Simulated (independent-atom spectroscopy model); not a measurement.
Simulated survey. Each area is atoms × Dirac-Hartree-Slater cross section × dipole angular factor (unpolarised light) × TPP-2M mean free path, with flat transmission and tabulated elemental binding energies, so there are no chemical shifts. The TPP-2M gap parameter is set to 0, which shortens the paths if the solid is an insulator. Listed are full shells bound by more than 14 eV, with kinetic energy above 150 eV and area above 1 % of the strongest (a doublet is listed only if both partners pass the cuts on binding and kinetic energy, and then whole if its stronger partner passes 1 %); Auger lines and the 2s levels of N, O and F are left out, and shallow levels are bands in real solids. Conditions: photon energy 1486.7 eV, 54.7° between source and analyser; density 8.732 g/cm³.

Task: Which composition gives this spectrum?

| binding energy (eV) | relative intensity |
| --- | --- |
| 24.1 | 6.8 |
| 30.3 | 3.2 |
| 32.1 | 15.7 |
| 33.3 | 10.9 |
| 52.0 | 3.5 |
| 95.6 | 23.6 |
| 153.2 | 6.8 |
| 182.4 | 84.6 |
| 191.2 | 58.5 |
| 339.7 | 44.2 |
| 388.7 | 18.5 |
| 480.5 | 14.9 |
| 528.2 | 100.0 |
| 537.5 | 68.7 |
| 766.4 | 50.0 |
| 812.7 | 23.1 |
| 940.0 | 14.3 |

In this model the signal per atom, relative to the largest, is 0.635 for the peak at 182.4, 1.00 for the peak at 528.2.

A. YbSb
B. YbSb₂
C. Yb₄Sb₃
D. Yb₂Sb

Result: C. Assignments: 24.1 Yb 5p3/2, 30.3 Yb 5p1/2, 32.1 Sb 4d5/2, 33.3 Sb 4d3/2, 52.0 Yb 5s, 95.6 Sb 4p, 153.2 Sb 4s, 182.4 Yb 4d5/2, 191.2 Yb 4d3/2, 339.7 Yb 4p3/2, 388.7 Yb 4p1/2, 480.5 Yb 4s, 528.2 Sb 3d5/2, 537.5 Sb 3d3/2, 766.4 Sb 3p3/2, 812.7 Sb 3p1/2, 940.0 Sb 3s. Intensity over signal per atom gives Yb 84.6/0.635 ≈ 130, Sb 100.0/1.00 ≈ 100, in the ratio 4 : 3.
